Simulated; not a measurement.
A geometry of AlFe away from equilibrium: step 11 of the relaxation of a generated trial cell of AlFe in the AFLOW prototype AB_oC8_63_c_c (B33, as in CrB). Level of theory: PBE (plane waves to 420 eV, PAW, scalar-relativistic). Γ-centred k-mesh 11×11×10 on the run's cell (coarser than for final values), Fermi–Dirac smearing 0.05 eV.

```xyz
4
Lattice="1.3616 -4.7920 0.0000 1.3616 4.7920 0.0000 0.0000 0.0000 3.8480" Properties=species:S:1:pos:R:3:forces:R:3 pbc="T T T" free_energy=-10036.543 pressure_GPa=3.8
Fe     1.3616    -0.6073     0.9620    0.0000    0.0810    0.0000
Fe     1.3616     0.6073     2.8860    0.0000   -0.0810    0.0000
Al     1.3616    -3.1720     0.9620    0.0000   -0.0087    0.0000
Al     1.3616     3.1720     2.8860    0.0000    0.0087    0.0000
```

Positions in Å, forces in eV/Å, free energy of the cell in eV (comparable only within this code, potentials and settings). Largest force: 0.08 eV/Å, on Fe1, Fe2 (atoms numbered as listed); the geometry lies 0.02 eV/atom above the end of its relaxation.

Spin-polarised start, with parallel moments on Fe.

Spin state reached: ferromagnetic (net 0.89 μB/atom), from parallel starting moments; other spin orders were not run from this start.

The run could not lose the symmetry of its start, so the end can be a saddle point.

The end of the path is a generated cell of AlFe: the first start was made by placing the elements on the sites of a structure type, and the end was not matched to a known phase here, so it may be hypothetical. Known forms of AlFe include space group No. 221.
